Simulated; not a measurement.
Input:

MgCdS2:
```cif
data_CdMgS2
_chemical_formula_sum 'Mg1 Cd1 S2'
_space_group_name_H-M_alt 'P 1'
_space_group_IT_number 1
_cell_length_a 3.75353
_cell_length_b 3.75353
_cell_length_c 5.31265
_cell_angle_alpha 90.000
_cell_angle_beta 90.000
_cell_angle_gamma 90.000
loop_
_space_group_symop_operation_xyz
  'x, y, z'
loop_
_atom_site_label
_atom_site_type_symbol
_atom_site_fract_x
_atom_site_fract_y
_atom_site_fract_z
_atom_site_occupancy
Mg1 Mg 0.50000 0.50000 0.50000 1
Cd1 Cd 0.00000 0.00000 0.00000 1
S1 S 0.00000 0.00000 0.50000 1
S2 S 0.50000 0.50000 0.00000 1
```

This is the PBEsol-relaxed structure.

**Question.** All from the unnamed program at the PBEsol level (PAW), unless another level is named. Give the electronic character.

**Answer.** no gap, with almost no states at the Fermi level (zero-gap or semimetallic).

**Question.** What about the gap with spin–orbit coupling?

**Answer.** about 0.08 eV on the mesh and path. This run used a coarser k-mesh (8×8×6 against 11×11×8) and a coarser path than the one without the coupling, so the two results don't show that spin–orbit coupling opens a gap; the material is at the border between semimetal and narrow-gap semiconductor at this level.

**Question.** And the formation energy from the elements (no fitted shifts)?

**Answer.** -1.00 eV/atom.

Space group P4/mmm. The workflow started from a Materials Project entry (that database holds measured and hypothetical structures alike); the Crystallography Open Database copy checked does not list it. With Mg and Cd taken as one species the cell has the higher symmetry Fm-3m, so it may be an ordered model of a mixed-site phase. Whether it is the stable phase at ambient conditions was not checked. Symmetry was held in the PBEsol relaxation; of distortions, only those at the zone centre were tested. The references are the lowest solids computed at this level, not always the standard phases. Scalar-relativistic: spin–orbit coupling is off unless named, which matters more the heavier the elements.

Potentials: the later of the program's two PAW sets.
